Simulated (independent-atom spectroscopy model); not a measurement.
Calculated thin-foil intensities (RBEB ionisation, xraylib yields and rates) for an ideal detector. Only a fixed set of main lines is modelled (Kα, Kβ; from Sc Lℓ, Lη, Lα, Lβ1-4,6,15, Lγ1-3; from Gd Mα and Mβ, which are rough), and Siegbahn partners within 80 eV are merged at their weighted mean. Lines under 0.5 % are left out. Conditions: 200 keV beam, spectrum up to 20 keV.

Q: Which composition gives this spectrum?

| energy (keV) | relative intensity |
| --- | --- |
| 1.037 | 4.7 |
| 1.068 | 1.8 |
| 1.188 | 95.2 |
| 1.219 | 40.3 |
| 1.291 | 5.2 |
| 1.792 | 3.9 |
| 1.876 | 1.4 |
| 2.042 | 100.0 |
| 2.124 | 41.3 |
| 2.171 | 0.63 |
| 2.196 | 6.6 |
| 2.219 | 1.2 |
| 2.304 | 0.51 |
| 2.503 | 0.96 |
| 9.876 | 80.0 |
| 10.980 | 11.5 |
| 15.691 | 17.6 |
| 15.775 | 33.7 |
| 17.662 | 8.4 |
| 17.969 | 1.2 |

In this model the signal per atom, relative to the largest, is 0.952 for the peak at 1.188, 1.00 for the peak at 2.042.

A. Zr₂Ge
B. ZrGe₂
C. ZrGe
D. Zr₅Ge₃

A: C. Assignments: 1.037 Ge Lℓ, 1.068 Ge Lη, 1.188 Ge Lα1,2, 1.219 Ge Lβ1, 1.291 Ge Lβ3,4, 1.792 Zr Lℓ, 1.876 Zr Lη, 2.042 Zr Lα1,2, 2.124 Zr Lβ1, 2.171 Zr Lβ6, 2.196 Zr Lβ3,4, 2.219 Zr Lβ2,15, 2.304 Zr Lγ1, 2.503 Zr Lγ2,3, 9.876 Ge Kα1,2, 10.980 Ge Kβ1,3, 15.691 Zr Kα2, 15.775 Zr Kα1, 17.662 Zr Kβ1,3, 17.969 Zr Kβ2. Intensity over signal per atom gives Ge 95.2/0.952 ≈ 100, Zr 100.0/1.00 ≈ 100, in the ratio 1 : 1.
